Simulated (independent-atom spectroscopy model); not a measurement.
## Ion backscattering of ZrSnF₆

Material: ZrSnF₆, density 4.86 g/cm³ (from a cell in the Crystallography Open Database). Simulated ion backscattering from a thin film (Rutherford cross sections with L'Ecuyer screening, mean atomic weights, no energy loss or resonances); ideal resolution, and atoms about as light as the ion give no peak.

Conditions: 0.3 MeV ¹H ions, scattering angle 160°.

| energy (keV) | assignment | relative intensity | kinematic factor | cross section (b/sr) |
| --- | --- | --- | --- | --- |
| 244.2 | F | 19.9 | 0.8139 | 1.23 |
| 287.4 | Zr | 64.5 | 0.9581 | 23.9 |
| 290.3 | Sn | 100.0 | 0.9676 | 37.1 |

Question: How do the shares of the listed intensity compare with the atomic fractions?

Answer: Sn: 54.2 % of the intensity, 12.5 % of the atoms; Zr: 35.0 % of the intensity, 12.5 % of the atoms; F: 10.8 % of the intensity, 75.0 % of the atoms. The Rutherford cross section grows roughly as Z².
